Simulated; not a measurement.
Given:

BaTe:
```cif
data_Ba4Te4
_chemical_formula_sum 'Ba4 Te4'
_space_group_name_H-M_alt 'Fm-3m'
_space_group_IT_number 225
_space_group_name_Hall '-F 4 2 3'
_cell_length_a 7.06451
_cell_length_b 7.06451
_cell_length_c 7.06451
_cell_angle_alpha 90.000
_cell_angle_beta 90.000
_cell_angle_gamma 90.000
loop_
_atom_site_label
_atom_site_type_symbol
_atom_site_symmetry_multiplicity
_atom_site_Wyckoff_symbol
_atom_site_fract_x
_atom_site_fract_y
_atom_site_fract_z
_atom_site_occupancy
Ba1 Ba 4 a 0.00000 0.00000 0.00000 1
Te1 Te 4 b 0.50000 0.50000 0.50000 1
```
(The calculation used a cell of 2 atoms; values per cell refer to that cell.)

This is the PBE-relaxed structure.

### Question
All from PBE (plane waves, PAW), unless another level is named. Predict the smallest direct gap on the standard path.

### Answer
2.01 eV.

### Question
Give the HSE06 gap on the PBE cell.

### Answer
2.35 eV.

### Question
And the hole effective mass, band 3 of 3 at the edge?

### Answer
0.16 along [100], 0.21 along [110], 0.23 along [111] (mₑ).

### Question
Predict the formation energy from the elements (no fitted shifts).

### Answer
-1820 meV/atom.

### Question
Next, the weight of the valence-edge state by species (Voronoi cells)?

### Answer
Te 91 %, Ba 9 %.

The PBE relaxation kept the symmetry of its start; of distortions, only those at the zone centre were tested. The references are the lowest solids computed at this level, not always the standard phases. Scalar-relativistic: spin–orbit coupling is off unless named, which matters more the heavier the elements.

Potentials: the later of the program's two PAW sets.
